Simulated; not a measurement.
The computed numbers are results of PBEsol, scalar-relativistic (no spin polarisation) in a plane-wave PAW code at 600 eV, Γ-centred 6×6×6 mesh, 0.05 eV Gaussian smearing. The datasets are the program's generated set soft_2.

A crystal of composition X3Ru, relaxed at this level of theory, gives this pattern between 10° and 80°.

Cu Kα1 powder pattern (kinematic, no thermal factors).
2θ (°) (relative intensity): 17.80 (6), 25.27 (5), 31.09 (100), 36.05 (51), 40.48 (4), 44.54 (3), 51.90 (37), 55.30 (2), 58.58 (1), 61.74 (44), 64.81 (13), 70.74 (2), 76.46 (6), 79.26 (1)

Problem. Which lattice and cell does the pattern come from?

Solution. Cubic, space group Pm-3m (No. 221), a = 4.979 Å, b = 4.979 Å, c = 4.979 Å, α = 90.00°, β = 90.00°, γ = 90.00°. The line positions fix the lattice at most, not the space group, and lines under 1 % of the strongest aren't listed; this is the group of the computed cell.

The calculation on X3Ru, where X is one element, gave:

| Quantity | Value |
| --- | --- |
| Band gap | zero (metallic) |
| Density of states at the Fermi level | 0.93 states/(eV·atom) |
| f electrons (orthogonalised atomic orbitals) | X 0.45 |
| Formation energy from the elements (0 K, uncorrected) | 0.44 eV/atom (unstable against the elements) |
| Bulk modulus (Birch–Murnaghan) | 50 GPa |
| Pressure derivative B0′ | 3.9 |

Sites: X on 3c, Ru on 1a.

Problem. Which element is X?
A. Ac
B. Pa
C. Ra
D. Th

Solution. A. X is Ac, so the compound is Ac3Ru.

The start was a prototype's sites filled with these elements, not a measured cell.

Spin–orbit coupling, which matters for such heavy elements, is left out.

Run times: 5 of the runs behind this (PBEsol single point; inputs of 4 atoms) took 17 to 52 s of wall time each (median 19 s), on 4 threads (processor not recorded). Launch command: `dft run input.yaml --threads 4 --pin off --max-ram 4096MiB --backend cpu --events-out ev --progress --plain --runs-dir out`. The program was a development build.
